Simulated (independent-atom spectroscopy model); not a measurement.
Simulated characterisation of BaH₂Cl₂O

Density 3.191 g/cm³ (from a DFT-relaxed cell); formula mass 226 g/mol; mass fractions Ba 60.7 %, H 0.9 %, Cl 31.3 %, O 7.1 %.

**Ion backscattering.** Calculated for a thin film: kinematic factor at the mean atomic weight, Rutherford cross section in the laboratory frame with L'Ecuyer screening, area = atoms × cross section. Energy loss, isotope splitting and nuclear resonances are left out, resolution is ideal, and atoms about as light as the ion give no peak.

Conditions: 1.5 MeV ⁴He ions, scattering angle 120°.

```csv
energy (keV),assignment,relative intensity,kinematic factor,cross section (b/sr)
695,O,1.9,0.4635,0.243
1067,Cl,18.4,0.7115,1.16
1374,Ba,100.0,0.9162,12.6
```

**Neutron scattering length density.** Computed from tabulated neutron scattering lengths and cross sections; absorption goes as the wavelength, and magnetic scattering is left out.

Wavelength 4.75 Å, hydrogen as deuterium at the same cell volume (the density given is that of the natural compound).

- Scattering length density: 3.68 × 10⁻⁶ Å⁻²
- Critical q: 0.0136 Å⁻¹
- Absorption coefficient: 1.53 cm⁻¹
- Incoherent coefficient: 0.126 cm⁻¹
- N × coherent cross section (no crystal structure): 0.354 cm⁻¹
- 1/e length, absorption and incoherent: 6.05 mm
- X-ray scattering length density at Cu Kα (rₑNΣf₁, Henke): 23.9 × 10⁻⁶ Å⁻²
